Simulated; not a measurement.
In DFT-LDA with PAW potentials, SiRu in the CsCl type structure (Pm-3m) relaxes to a = 2.893 Å. Against the elements it lies at -0.71 eV/atom, with no fitted shifts.

Electronic character: metallic (no gap).

An equation-of-state fit gives a bulk modulus of 288 GPa.

The workflow started from a Materials Project entry (that database holds measured and hypothetical structures alike); the Crystallography Open Database copy checked does not list it. Its standing as an ambient phase is unchecked. Symmetry was held in the LDA relaxation; its stability against distortions is not shown here. The run is not spin-polarised. The references are the lowest solids computed at this level, not always the standard phases. Spin–orbit coupling is left out wherever it is not named.

Potentials: the later of the program's two PAW sets.
